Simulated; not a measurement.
Starting cell, TiSe$_{2}$ (CdI2 type):

```yaml
crystal:
  lattice:
    - [6.96207, 0.00000, 0.00000]
    - [-1.74052, 3.01467, 0.00000]
    - [0.00000, 0.00000, 5.87186]
  atoms:
    - { symbol: Ti, position: [0.00000, 0.00000, 0.00000] }
    - { symbol: Ti, position: [0.50000, 0.00000, 0.00000] }
    - { symbol: Se, position: [0.33333, 0.33333, 0.26465] }
    - { symbol: Se, position: [0.83333, 0.33333, 0.26465] }
    - { symbol: Se, position: [0.16667, 0.66667, 0.73535] }
    - { symbol: Se, position: [0.66667, 0.66667, 0.73535] }
```

Scan: atom 1 (Ti, nearest neighbour Se at 2.540 Å; its periodic images, 3.5 Å or more away, move with it) is displaced along Cartesian x, direction (1.000, 0.000, 0.000) in Cartesian axes, by s. The other atoms stay.

Level of theory: PBE-D3(BJ) (plane waves to 420 eV, PAW, scalar-relativistic). k mesh 6×12×7 (Γ-centred), Fermi-Dirac smearing 0.05 eV. Energies are smeared free energies. Stress and pressure are positive under compression. With partly filled bands, energies and forces of such displacements shift with the k mesh and the smearing. TiSe2 is run without spin polarisation. TiSe2 was relaxed with its symmetry unable to fall. ΔE is measured from the undisplaced structure.

Task: Predict the ΔE (meV/cell) and P (GPa) at s (Å) = -0.200, -0.150, 0.050, 0.100, 0.200, 0.250.

Result: 
```
s (Å)   ΔE (meV/cell)  P (GPa)
------  -------------  -------
-0.200            155      0.8
-0.150             86      0.4
0.050               9      0.0
0.100              38      0.2
0.200             155      0.8
0.250             248      1.2
```

(For displaced atoms, the force is minus the slope of the energy, and its curvature is a force constant, which sets phonon frequencies.)
